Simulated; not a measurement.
## Structure search for NbAl₂

The calculation used DFT PBE, scalar-relativistic, plane waves, PAW. Settings: cutoff 420 eV, Γ-centred meshes spaced at most about 0.3 Å⁻¹, and about 0.25 Å⁻¹ or finer for metals (2π included), Gaussian smearing. No spin polarisation.

The zero of energy is the elements' standard structures at the same level; no fitted shifts are applied.

These are static total energies at zero pressure. The comparison covers the computed candidates alone.

Invented guesses were relaxed alike, and ends that match in structure were merged. ΔE counts from the first row. Coordination counts all near atoms (those within 1.25 times the shortest distance at each site; a plus sign parts nearer from farther groups). The ends were matched against large subsets of the Crystallography Open Database and the Materials Project, so a missing match doesn't prove that a structure is unreported.

| # | reached from | type and space group | atoms | Å³/atom | coordination | ΔE (meV/atom) | gap on mesh (eV) | in databases |
| --- | --- | --- | --- | --- | --- | --- | --- | --- |
| 1 | AlB2 type (P6/mmm) | P6/mmm (No. 191) | 3 | 16.4 | Nb 14, Al 11 | 0 | 0.00 | no match |
| 2 | a relaxed cell, shaken at random and relaxed again | P-1 (No. 2) | 6 | 16.8 | Nb 12, Al 12 | 25 | 0.00 | no match |
| 3 | ordered superstructure of bcc | MoSi2 (C11b), I4/mmm (No. 139) | 3 | 16.5 | Nb 8+6, Al 8+5 | 100 | 0.00 | no match |
| 4 | Cr2B type (I4/mcm), changed on relaxing | P4/mmm (No. 123) | 3 | 21.4 | Nb 10, Al 6+4 | 255 | 0.00 | no match |

The lowest: Space group P6/mmm (No. 191), hexagonal, a = 4.485 Å, c = 2.824 Å. Around Al lie 3 Al at 2.59 Å, 2 Al at 2.82 Å and 6 Nb at 2.95 Å; around Nb lie 2 Nb at 2.82 Å and 12 Al at 2.95 Å. Its energy over the elements is −0.22 eV/atom. It lies below the elements, which doesn't yet make it stable against other compounds or structures. An observed structure of this formula, if there is one, may be missing.

Space group P6/mmm (No. 191). a = 4.485 Å, b = 4.485 Å, c = 2.824 Å, α = 90.00°, β = 90.00°, γ = 120.00°
```
atom  site  symmetry       x       y       z
  Al    2d      -6m2  0.3333  0.6667  0.5000
  Nb    1a     6/mmm  0.0000  0.0000  0.0000
```

The second: Space group P-1 (No. 2), triclinic, a = 2.948 Å, b = 5.485 Å, c = 6.575 Å, α = 102.7°, β = 94.3°, γ = 102.1°. Al on its first site is surrounded by 7 Al at 2.68–2.95 Å and 5 Nb at 2.78–3.08 Å; Al on its second site has 4 Nb at 2.79–2.86 Å, 7 Al at 2.81–2.95 Å and 1 Al at 3.15 Å; around Nb lie 9 Al at 2.78–3.08 Å and 3 Nb at 2.81–2.95 Å. Counting all near atoms, the first has Nb 14, Al 11 and the second has Nb 12, Al 12. Shaken at random and relaxed again, row 3 falls into row 2, 75 meV/atom lower, so it is a saddle point or a shallow minimum. Cells without such a test can be saddle points. Some structure types and database cells were kept out of the candidates from the start, so a known form may be missing.
